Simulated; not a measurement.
In₂Se₃ (space group P-3m1)

```
In2Se3
1.0
    3.42532    -1.97772     0.00000
    3.42532     1.97772     0.00000
   -0.00237     0.00000     9.54160
In Se
2 3
Cartesian
  4.56513   0.00000   7.68298
  2.28314   0.00000   1.85862
  0.00000   0.00000   0.00000
  4.56701   0.00000   3.18785
  2.28127   0.00000   6.35375
```

Scan: atom 3 (Se, nearest neighbour In at 2.944 Å; its periodic images, 4.0 Å or more away, move with it) is displaced along Cartesian [111], direction (0.577, 0.577, 0.577) in Cartesian axes, by s. The other atoms stay.

These are r2SCAN+rVV10 (plane waves to 500 eV, PAW, scalar-relativistic) values and carry that method's errors. k mesh 8×8×3 (Γ-centred), Fermi-Dirac smearing 0.05 eV. Energies are smeared free energies. In2Se3 was relaxed with its symmetry unable to fall. The relaxation of In2Se3 began in P-1 and ended in this group. This structure of In2Se3 comes from the Materials Project and wasn't matched to a measured cell, so whether it has been observed is unchecked; the measured ambient cells at hand have space group No. 160. ΔE is measured from the undisplaced structure.

The scan covers s from -0.590 to 0.590 Å in 11 points.

Q: Is this a single well or a double well?

A: A single well with its minimum at or next to zero displacement.

Q: Is the energy the same for equal positive and negative displacements?

A: Even: the same for both signs. The atom sits on an inversion centre of the crystal, and its periodic images move along with it.

Q: What is the energy change at s = 0.590 Å?

A: 457 meV/cell.

Q: What force acts on the atom along the line at s = -0.590 Å?

A: 2.22 eV/Å.

Q: What is the force constant k = d²E/ds² of this move at s = 0?

A: 1.20 eV/Å².

(A displaced cell: forces are minus the slopes of the energy, force constants its curvatures, and phonons follow from these.)
